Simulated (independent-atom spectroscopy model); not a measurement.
Calculated: angle-resolved photoelectron peak ratio of a uniform film on a substrate, with effective attenuation lengths from TPP-2M inelastic mean free paths (nominal band gaps) corrected for elastic scattering by the single-scattering albedo, Dirac-Hartree-Slater cross sections, magic-angle geometry in the dipole approximation. Angles are from the surface normal. Film Be (1.79 g/cm³) on Si (2.33 g/cm³), photon energy 1486.7 eV, peaks Be 1s (film) and Si 2s (substrate).

Attenuation lengths: 3.08 nm for the film peak in the film, 3.01 nm for the substrate peak in the film and 2.75 nm in the substrate.

Question: The model is R = R∞·[1 − exp(−d/(L_f cos θ))]/exp(−d/(L_s cos θ)), with L_f and L_s the lengths of the film and substrate peaks in the film, and R∞ = 0.5434 the ratio of the two bulk signals. How thick is the film?

```csv
emission angle (°),film/substrate ratio
0,0.405
10,0.414
20,0.440
30,0.492
40,0.583
45,0.655
50,0.754
55,0.899
```

Answer: d = 1.7 nm. At normal emission 1 − exp(−d/L_f) = 0.424 and exp(−d/L_s) = 0.568, which gives R ≈ 0.405.
